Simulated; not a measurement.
SrTiO₃ (cubic perovskite, space group No. 221) at seven volumes, LDA (plane waves, PAW), scaled uniformly. One row is withheld.

```csv
V (Å³/atom),P (GPa)
10.425,23.41
10.769,14.31
11.112,6.58
11.456,0.00
11.800,?
12.144,-10.37
12.487,-14.42
```

### Question
Fit the shown pressures and predict the withheld one.

### Answer
Third-order Birch–Murnaghan: P = (3/2)B₀(x^(7/2) − x^(5/2))[1 + (3/4)(B′ − 4)(x − 1)] with x = (V₀/V)^(2/3). Least squares on the six rows gives V₀ = 11.456 Å³/atom, B₀ = 201.9 GPa, B′ = 4.37. At V = 11.800, x = 0.9805 and P = -5.60 GPa. The run itself gave -5.61 GPa.

Space group Pm-3m (cubic perovskite). The LDA relaxation kept the symmetry of its start. At this level the phase is dynamically unstable (imaginary phonons). No spin polarisation was allowed.

Potentials: the earlier of the program's two PAW sets. The files were generated under PBE; for other functionals the program regenerates the frozen cores, and for LDA and PBEsol the local potential too.
